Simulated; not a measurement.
The relaxed structure here is a generated cell of VN: the first start was made by placing the elements on the sites of a structure type, and the end was not matched to a known phase here, so it may be hypothetical. Known forms of VN include space group No. 225.

The end point of a relaxation of VN. Space group P4₂/mmc (No. 131). Level of theory: PBEsol (plane waves to 420 eV, PAW, scalar-relativistic).

```cif
data_N2V2
_chemical_formula_sum 'V2 N2'
_space_group_name_H-M_alt 'P 1'
_space_group_IT_number 1
_cell_length_a 2.89582
_cell_length_b 2.89582
_cell_length_c 5.06329
_cell_angle_alpha 90.000
_cell_angle_beta 90.000
_cell_angle_gamma 90.000
loop_
_space_group_symop_operation_xyz
  'x, y, z'
loop_
_atom_site_label
_atom_site_type_symbol
_atom_site_fract_x
_atom_site_fract_y
_atom_site_fract_z
_atom_site_occupancy
V1 V 0.00000 0.50000 0.00000 1
V2 V 0.50000 0.00000 0.50000 1
N1 N 0.00000 0.00000 0.25000 1
N2 N 0.00000 0.00000 0.75000 1
```

For VN, the volume per atom comes out as 10.61 Å³, the density comes out as 5.08 g/cm³ and the band gap is zero (metallic). The density of states at the Fermi level comes out as about 0.88 states/eV/atom (0.05 eV Fermi–Dirac broadening, 16×16×9 k-mesh) and the magnetic moment comes out as net 0.16 μB/atom, ferromagnetic. The shortest distances is N–V 1.92 Å; N–N 2.53 Å; V–V 2.90 Å and the k-mesh is 16×16×9.

Spin state reached: ferromagnetic (net 0.16 μB/atom), from parallel starting moments; other spin orders were not run from this start.

The run could not lower the symmetry of its start; a shaken copy of this end point relaxes with PBEsol to Amm2 (No. 38), 0.40 eV/atom lower.
